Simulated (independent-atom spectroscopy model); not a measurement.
**X-ray fluorescence of EuBi₂S₄**

Material: EuBi₂S₄, density 6.696 g/cm³ (from a DFT-relaxed cell). Calculated with the Sherman equation for a thick sample under monochromatic light: primary fluorescence only, ideal detector. Only a fixed set of main lines is modelled (Kα, Kβ; from Sc Lℓ, Lη, Lα, Lβ1-4,6,15, Lγ1-3; from Gd Mα and Mβ, which are rough), and Siegbahn partners within 80 eV are merged at their weighted mean. Lines under 1 keV or 0.3 % are left out.

Input settings:

```yaml
task: "xrf"
elements: ["Eu", "Bi", "S"]
counts: [1, 2, 4]
density: 6.696   # g/cm^3
photon_energy: 20.216   # keV
incidence_angle: 45   # deg
take_off_angle: 45   # deg
```

Conditions: 20.216 keV photons, incidence 45°, take-off 45° from the surface.

| energy (keV) | assignment | relative intensity | depth (μm) |
| --- | --- | --- | --- |
| 2.422 | Bi Mα1,2 | 2.8 | 0.97 |
| 2.525 | Bi Mβ | 1.3 | 0.80 |
| 5.843 | Eu Lα1,2 | 2.8 | 2.3 |
| 6.438 | Eu Lβ4 | 0.41 | 2.8 |
| 6.457 | Eu Lβ1 | 2.1 | 2.8 |
| 6.571 | Eu Lβ3 | 0.62 | 2.9 |
| 6.844 | Eu Lβ2,15 | 0.65 | 3.2 |
| 7.484 | Eu Lγ1 | 0.42 | 3.2 |
| 9.419 | Bi Lℓ | 4.6 | 4.5 |
| 10.731 | Bi Lα2 | 11.2 | 5.7 |
| 10.839 | Bi Lα1 | 100.0 | 5.8 |
| 11.712 | Bi Lη | 2.0 | 6.6 |
| 12.480 | Bi Lβ6 | 1.9 | 7.2 |
| 12.691 | Bi Lβ4 | 7.4 | 7.4 |
| 12.976 | Bi Lβ2,15 | 28.6 | 7.7 |
| 13.024 | Bi Lβ1 | 85.0 | 7.7 |
| 13.211 | Bi Lβ3 | 8.4 | 7.9 |
| 15.248 | Bi Lγ1 | 16.0 | 7.0 |
| 15.582 | Bi Lγ2 | 1.9 | 7.3 |
| 15.709 | Bi Lγ3 | 2.2 | 7.3 |

The depth is the 1/e sampling depth of each line in this geometry.

No peak is listed for S: its lines are not excited, lie outside the range or fall under the cut.
